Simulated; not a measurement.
Here is the system:

Ba:
```cif
data_Ba2
_chemical_formula_sum 'Ba2'
_space_group_name_H-M_alt 'P 1'
_space_group_IT_number 1
_cell_length_a 4.22632
_cell_length_b 4.22632
_cell_length_c 6.90187
_cell_angle_alpha 90.000
_cell_angle_beta 90.000
_cell_angle_gamma 70.737
loop_
_space_group_symop_operation_xyz
  'x, y, z'
loop_
_atom_site_label
_atom_site_type_symbol
_atom_site_fract_x
_atom_site_fract_y
_atom_site_fract_z
_atom_site_occupancy
Ba1 Ba 0.74993 0.25007 0.25000 1
Ba2 Ba 0.25007 0.74993 0.75000 1
```

This is the PBEsol-relaxed structure.

**Question.** All from PBEsol (plane waves, PAW), unless another level is named. Give the density of states at the Fermi level.

**Answer.** 1.2 states/eV per atom (mean over ±0.08 eV).

Space group Cmcm (nearly bcc (W type)). The cell lies within 0.08 Å of space group Im-3m (bcc (W type)), so the lower symmetry may be a remainder of the relaxation. The cell was relaxed with PBEsol under the symmetry of its start; of distortions, only those at the zone centre were tested. Spin–orbit coupling is left out wherever it is not named.

Potentials: the earlier of the program's two PAW sets. The files were generated under PBE; for other functionals the program regenerates the frozen cores, and for LDA and PBEsol the local potential too.
